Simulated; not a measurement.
Given:

BN:
```
BN
1.0
    1.24771     0.72036     3.97857
   -1.24771     0.72036     3.97857
    0.00000    -1.44073     3.97857
B N
1 1
Direct
  0.83334   0.83334   0.83334
  0.16666   0.16666   0.16666
```

This is the HSE06-relaxed structure. x, y and z are the axes in which the lattice vectors are written.

**Question.** All from DFT-HSE06 with PAW potentials, unless another level is named. Predict the band gap.

**Answer.** 5.57 eV (indirect).

**Question.** Next, the smallest direct gap on the standard path?

**Answer.** 6.12 eV.

**Question.** What about the conduction-band minimum?

**Answer.** at Γ.

**Question.** Next, the valence-band maximum?

**Answer.** off the standard path, at k = (-0.076, 0.245, -0.409) in fractions of the reciprocal vectors.

Space group R3m. A made-up cell: these elements were put on the sites of a structure type; the Crystallography Open Database copy checked does not list it. It is not the phase usual at ambient conditions (space group No. 186, 194, 216). The HSE06 relaxation kept the symmetry of its start; its stability against distortions is not shown here. The volume moved by 95 % from the start of the relaxation. The hybrid was solved on a coarse mesh, the path and, where they were found, the r²SCAN edge points; its band edges are the extreme levels among these.

Potentials: the later of the program's two PAW sets.
